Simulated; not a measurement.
KBr (rock salt, Fm-3m) under volume change, PBE in a plane-wave PAW code, scaled uniformly.

```
V (Å³/atom)  E − E(relaxed) (meV/atom)  P (GPa)  gap on the k-mesh (eV)
-----------  -------------------------  -------  ----------------------
34.296                               ?        ?                       ?
35.427                             6.4     0.97                    4.47
36.558                               ?        ?                       ?
37.688                             0.0     0.00                    4.31
38.819                             1.3    -0.37                    4.24
39.950                             5.1    -0.68                    4.17
41.080                            10.9    -0.94                    4.10
```

Q: What belongs in the gaps?

A: 
- 34.296, E − E(relaxed) (meV/atom): 15.4
- 34.296, P (GPa): 1.59
- 34.296, gap on the k-mesh (eV): 4.56
- 36.558, E − E(relaxed) (meV/atom): 1.5
- 36.558, P (GPa): 0.44
- 36.558, gap on the k-mesh (eV): 4.39

Q: What does a third-order Birch–Murnaghan fit give for V₀, B₀ and B′?

A: V₀ = 37.69 Å³/atom, B₀ = 13.5 GPa, B′ = 4.8.

Q: How does the gap respond to pressure near equilibrium?

A: dE_g/d ln V ≈ -2.5 eV, so dE_g/dP = −(dE_g/d ln V)/B₀ ≈ 190 meV/GPa (for the gap sampled on this mesh).

The cell was relaxed with PBE under the symmetry of its start. Scalar-relativistic: spin–orbit coupling is off unless named, which matters more the heavier the elements.

Potentials: the later of the program's two PAW sets.
